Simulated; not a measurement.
W (hcp (Mg type), P6_3/mmc) at seven volumes, the unnamed program at the PBEsol level (PAW), shape and atoms relaxed at each. One row is withheld.

| V (Å³/atom) | P (GPa) |
|---|---|
| 14.595 | 33.54 |
| 15.076 | 20.55 |
| 15.557 | ? |
| 16.038 | 0.01 |
| 16.519 | -8.11 |
| 17.000 | -15.06 |
| 17.481 | -21.00 |

Problem. Fit the shown pressures and predict the withheld one.

Solution. P = (3/2)B₀(x^(7/2) − x^(5/2))[1 + (3/4)(B′ − 4)(x − 1)] with x = (V₀/V)^(2/3). Least squares on the six rows gives V₀ = 16.038 Å³/atom, B₀ = 292 GPa, B′ = 4.19. At V = 15.557, x = 1.0205 and P = 9.48 GPa. The run itself gave 9.48 GPa.

The start of the workflow was typed in or built on a structure type; the Crystallography Open Database copy checked does not list it. It is not the phase usual at ambient conditions (space group No. 229). The PBEsol relaxation kept the symmetry of its start; of distortions, only those at the zone centre were tested. No spin polarisation was allowed. Scalar-relativistic: spin–orbit coupling is off unless named, which matters more the heavier the elements.

Potentials: the earlier of the program's two PAW sets. The files were generated under PBE; for other functionals the program regenerates the frozen cores, and for LDA and PBEsol the local potential too.
